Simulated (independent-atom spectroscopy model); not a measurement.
Simulated ion backscattering from a thin film (Rutherford cross sections with L'Ecuyer screening, mean atomic weights, no energy loss or resonances); ideal resolution, and atoms about as light as the ion give no peak. Conditions: 2 MeV ⁴He ions, scattering angle 150°.

Question: Which composition gives this spectrum?

| energy (keV) | relative intensity |
| --- | --- |
| 1145 | 4.2 |
| 1581 | 48.7 |
| 1829 | 100.0 |

In this model the signal per atom, relative to the largest, is 0.0356 for the peak at 1145, 0.183 for the peak at 1581, 1.00 for the peak at 1829.

A. ErAl₆Cu₆
B. Er₆Al₇Cu₁₆
C. ErAl₈Cu₄
D. ErAlCu₄

Answer: B. Assignments: 1145 Al, 1581 Cu, 1829 Er. Intensity over signal per atom gives Al 4.2/0.0356 ≈ 120, Cu 48.7/0.183 ≈ 270, Er 100.0/1.00 ≈ 100, in the ratio 7 : 16 : 6.
